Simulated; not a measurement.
Here is the system:

CaO in space group P6_3/mmc (No. 194; Ca on 2d, O on 2c), a = b = 3.9812 Å, c = 4.7695 Å, α = β = 90.00°, γ = 120.00°.

This is the r²SCAN-relaxed structure.

All from r²SCAN (plane waves, PAW), unless another level is named. Predict the Bader charges.

Ca +1.52, O -1.52 e.

What about the electronic dielectric constant ε∞ (DFPT)?

3.13 (xx = yy), 3.18 (zz).

Predict the static dielectric constant ε0 (ions relaxed, cell fixed).

6.88 (xx = yy), 11.9 (zz).

The first step of the workflow began from a Materials Project structure, measured or hypothetical; the Crystallography Open Database copy checked does not list it. It is not the phase usual at ambient conditions (space group No. 225). The r²SCAN relaxation kept the symmetry of its start; of distortions, only those at the zone centre were tested.

Potentials: the later of the program's two PAW sets.
